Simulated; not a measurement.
Q: Name crystals whose computed values (plane-wave PAW r²SCAN) fall in these windows: electron conductivity mass (mₑ) 0.19 to 0.24; B₀ by P(V) fit (GPa) 42 to 51; gap (eV) 0.50 to 0.70.

A: 

| crystal | electron conductivity mass (mₑ) | B₀ by P(V) fit (GPa) | gap (eV) |
|---|---|---|---|
| Mg3Sb2, La2O3 or Ni2Al3 type | 0.20 | 45.9 | 0.60 |
Others may fit too.

The cell was relaxed under the symmetry of its start. Spin–orbit coupling is left out wherever it is not named.

Potentials: the later of the program's two PAW sets.
